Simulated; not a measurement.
BaS:
```
CELL_PARAMETERS angstrom
      0.00000     3.13576     3.13576
      3.13576     0.00000     3.13576
      3.13576     3.13576     0.00000
ATOMIC_POSITIONS crystal
  Ba 0.00000 0.00000 0.00000
  S  0.50000 0.50000 0.50000
```

Cartesian axes are those of the cell as given.

Q: Give the high-frequency dielectric tensor and the Born effective charge tensors of the independent atoms from DFPT, the unnamed program at the LDA level (PAW).

A: 
ε∞:
```
5.13  0.00  0.00
0.00  5.13  0.00
0.00  0.00  5.13
```
Z* of atom 1 (Ba), rows: field, columns: displacement, in e:
```
2.63  0.00  0.00
0.00  2.63  0.00
0.00  0.00  2.63
```
Z* of atom 2 (S), rows: field, columns: displacement, in e:
```
-2.63   0.00   0.00
 0.00  -2.63   0.00
 0.00   0.00  -2.63
```

Space group Fm-3m (rock salt). Symmetry was held in the LDA relaxation; phonons on a q-mesh show no instability. Spin–orbit coupling is left out wherever it is not named.

Potentials: the later of the program's two PAW sets.
